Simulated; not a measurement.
Data:

BP:
```cif
data_B2P2
_chemical_formula_sum 'B2 P2'
_space_group_name_H-M_alt 'P 1'
_space_group_IT_number 1
_cell_length_a 3.15836
_cell_length_b 3.15836
_cell_length_c 5.24149
_cell_angle_alpha 90.000
_cell_angle_beta 90.000
_cell_angle_gamma 120.000
loop_
_space_group_symop_operation_xyz
  'x, y, z'
loop_
_atom_site_label
_atom_site_type_symbol
_atom_site_fract_x
_atom_site_fract_y
_atom_site_fract_z
_atom_site_occupancy
B1 B 0.66667 0.33333 0.50048 1
B2 B 0.33333 0.66667 0.00048 1
P1 P 0.66667 0.33333 0.87452 1
P2 P 0.33333 0.66667 0.37452 1
```

This is the LDA-relaxed structure.

### Question
All from DFT-LDA with PAW potentials, unless another level is named. Predict the static dielectric constant ε0 (ions relaxed, cell fixed).

### Answer
9.15 (xx = yy), 9.78 (zz).

### Question
Give the largest static χ(2) component.

### Answer
15 pm/V.

### Question
Predict the Born charges (a third of the trace).

### Answer
B -0.66, P +0.66 e.

### Question
Give the electronic dielectric constant ε∞ (DFPT).

### Answer
8.97 (xx = yy), 9.60 (zz).

Space group P6_3mc (wurtzite). The first step of the workflow began from a Materials Project structure, measured or hypothetical; the Crystallography Open Database copy checked does not list it. It is not the phase usual at ambient conditions (space group No. 216). The cell was relaxed with LDA under the symmetry of its start; phonons on a q-mesh show no instability.

Potentials: the later of the program's two PAW sets.
